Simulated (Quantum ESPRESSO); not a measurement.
Field gradients of SrHfN2 from PBE PAW (JTH datasets; density from pw.x of a modified build of Quantum ESPRESSO, gradients reconstructed from it by a script), 25 Ha, k-mesh 6×6×3 through Γ:

```
HfSrN2
1.0
    4.02121     0.00000     0.00000
    0.00000     4.02121     0.00000
    0.00000     0.00000     8.22139
Sr Hf N
2 2 4
Direct
  0.00000   0.50000   0.14301
  0.50000   0.00000   0.85699
  0.00000   0.50000   0.59238
  0.50000   0.00000   0.40762
  0.00000   0.00000   0.50000
  0.50000   0.50000   0.50000
  0.00000   0.50000   0.83428
  0.50000   0.00000   0.16572
```
The geometry is a computed Materials Project entry, not a measured one. It is SrHfN2 in P4/nmm; whether this form has been observed was not checked. Stability against distortions was not tested. Forces on the atoms reach 0.25 eV/Å at this level. The run has no spin polarisation.

Vzz is the sum of three terms, each taken along its main axis: the smooth valence density, the ions (nucleus and frozen core) with the augmentation charges of all other spheres, and the all-electron minus smooth density in the atom's own sphere. The split hangs on the datasets.  Cores are frozen. Against all-electron runs on small test molecules, this scheme's |Vzz| missed by under 1 % on N. Sr, Hf had no test against all-electron runs. Spin–orbit coupling is left out, a limit on Hf.

```tsv
site	smooth valence density	ions and other spheres	own sphere	Vzz (a.u.)
Sr (atoms 1, 2)	-0.030	0.040	[?]	[?]
Hf (atoms 3, 4)	0.017	-0.031	[?]	[?]
N1 (atoms 5, 6)	0.352	-0.285	[?]	[?]
N2 (atoms 7, 8)	-0.395	0.263	[?]	[?]
```

What belongs in the gaps?


- Sr (atoms 1, 2), own sphere: 0.292
- Sr (atoms 1, 2), Vzz (a.u.): 0.302
- Hf (atoms 3, 4), own sphere: 0.609
- Hf (atoms 3, 4), Vzz (a.u.): 0.595
- N1 (atoms 5, 6), own sphere: 0.105
- N1 (atoms 5, 6), Vzz (a.u.): 0.173
- N2 (atoms 7, 8), own sphere: -0.200
- N2 (atoms 7, 8), Vzz (a.u.): -0.332
